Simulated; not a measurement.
Computed with an electronic-structure code (plane waves, PAW, 600 eV cutoff): r²SCAN, scalar-relativistic, no spin polarisation, 6×6×6 k-mesh, Gaussian smearing of 0.05 eV; PAW files: the program's generated set soft_2.

A crystal of composition XBr2, relaxed at this level of theory, gives this pattern between 10° and 80°.

Cu Kα1 powder pattern (kinematic, no thermal factors).
```csv
2θ (°),relative intensity
19.42,71
22.46,2
31.98,100
37.69,42
45.85,18
50.24,19
51.64,1
56.99,39
60.80,15
66.86,12
70.36,14
76.04,17
79.38,5
```

**Question.** Which lattice and cell does the pattern come from?

**Answer.** Cubic, space group Fm-3m (No. 225), a = 7.909 Å, b = 7.909 Å, c = 7.909 Å, α = 90.00°, β = 90.00°, γ = 90.00°. The line positions fix the lattice at most, not the space group, and lines under 1 % of the strongest aren't listed; this is the group of the computed cell.

A compound XBr2 has these computed properties.

```
Band gap                                              : 4.90 eV
Smallest direct gap                                   : 5.04 eV
Bader charges                                         : X 1.63; Br -0.81 e
Formation energy from the elements (0 K, uncorrected) : -2.50 eV/atom
Bulk modulus (Birch–Murnaghan)                        : 25 GPa
Pressure derivative B0′                               : 4.7
Shear modulus (Hill)                                  : 9.5 GPa
Young's modulus                                       : 25 GPa
Poisson's ratio                                       : 0.33
Elastically stable                                    : yes
```

Sites: X on 4a, Br on 8c.

**Question.** Which element is X?
A. Th
B. Fr
C. Ac
D. Ra

**Answer.** D. X is Ra, so the compound is RaBr2.

The start was a prototype's sites filled with these elements, not a measured cell.

Kohn–Sham gaps of semilocal functionals lie under measured ones, often by a third or more. No spin–orbit coupling, a notable omission for heavy elements.

Wall times with 3 atoms in the input, where recorded: r2SCAN single point (6 runs), 12 to 47 s each; r2SCAN elastic-constant run, 2.6 min. They ran on 4 threads (processor not recorded). Each time covers all that its run computed. The program was a development build.
